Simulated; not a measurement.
BeF2:
```
BeF2
1.0
    4.68159     0.00000     0.00000
   -2.34080     4.05438     0.00000
    0.00000     0.00000     5.14045
Be F
3 6
Cartesian
  2.16787   0.00000   1.71348
 -1.08394   1.87743   3.42696
  1.25686   2.17694   0.00000
  1.27936   1.13010   1.14443
  3.06322   0.54291   2.85791
  2.67981   2.38137   4.57139
  0.33902   1.67301   3.99602
 -1.06144   2.92428   2.28253
  0.72242   3.51147   0.56905
```

x, y and z are the axes in which the lattice vectors are written.

Problem. Give the high-frequency dielectric tensor and the Born effective charge tensors of the independent atoms from DFPT, r²SCAN in a plane-wave PAW code.

Solution. 
ε∞:
```
1.80  0.00  0.00
0.00  1.80  0.00
0.00  0.00  1.81
```
Z* of atom 1 (Be), rows: field, columns: displacement, in e:
```
 1.75   0.00   0.00
 0.00   1.94   0.07
 0.00  -0.07   1.88
```
Z* of atom 4 (F), rows: field, columns: displacement, in e:
```
-0.76   0.23  -0.13
 0.22  -1.09   0.35
-0.11   0.36  -0.94
```

Static charges for comparison (Bader): Be1 +1.79, F4 -0.90 e. Born charges measure polarisation by displacement and can exceed these by far.

Space group P3_121. The workflow started from a Materials Project entry (that database holds measured and hypothetical structures alike); the Crystallography Open Database files this formula in space group No. 152, but the cells were not matched. Whether it is the stable phase at ambient conditions was not checked. Symmetry was held in the r²SCAN relaxation; whether a distortion lowers the energy is not shown.

Potentials: the earlier of the program's two PAW sets. The files were generated under PBE; for other functionals the program regenerates the frozen cores, and for LDA and PBEsol the local potential too.
